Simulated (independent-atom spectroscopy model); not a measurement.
Simulated survey. Each area is atoms × Dirac-Hartree-Slater cross section × dipole angular factor (unpolarised light) × TPP-2M mean free path, with flat transmission and tabulated elemental binding energies, so there are no chemical shifts. The TPP-2M gap parameter is set to 0, which shortens the paths if the solid is an insulator. Listed are full shells bound by more than 14 eV, with kinetic energy above 150 eV and area above 1 % of the strongest (a doublet is listed only if both partners pass the cuts on binding and kinetic energy, and then whole if its stronger partner passes 1 %); Auger lines and the 2s levels of N, O and F are left out, and shallow levels are bands in real solids. Conditions: photon energy 1253.6 eV, 90° between source and analyser; density 5.702 g/cm³.

Question: Every element of the compound shows at least one peak. Which elements are present, and in what ratio?

```tsv
binding energy (eV)	relative intensity
27.1	8.2
28.5	4.2
50.6	4.4
54.6	53.4
55.5	36.7
160.7	100.0
166.5	51.2
178.8	48.6
181.1	33.4
229.6	45.6
329.8	48.8
343.5	24.4
430.3	18.8
```

In this model the signal per atom, relative to the largest, is 1.00 for the peak at 329.8, 0.683 for the peak at 160.7.

Answer: ZrSe₃. Assignments: 27.1 Zr 4p3/2, 28.5 Zr 4p1/2, 50.6 Zr 4s, 54.6 Se 3d5/2, 55.5 Se 3d3/2, 160.7 Se 3p3/2, 166.5 Se 3p1/2, 178.8 Zr 3d5/2, 181.1 Zr 3d3/2, 229.6 Se 3s, 329.8 Zr 3p3/2, 343.5 Zr 3p1/2, 430.3 Zr 3s. Intensity over signal per atom gives Zr 48.8/1.00 ≈ 49, Se 100.0/0.683 ≈ 150, in the ratio 1 : 3.
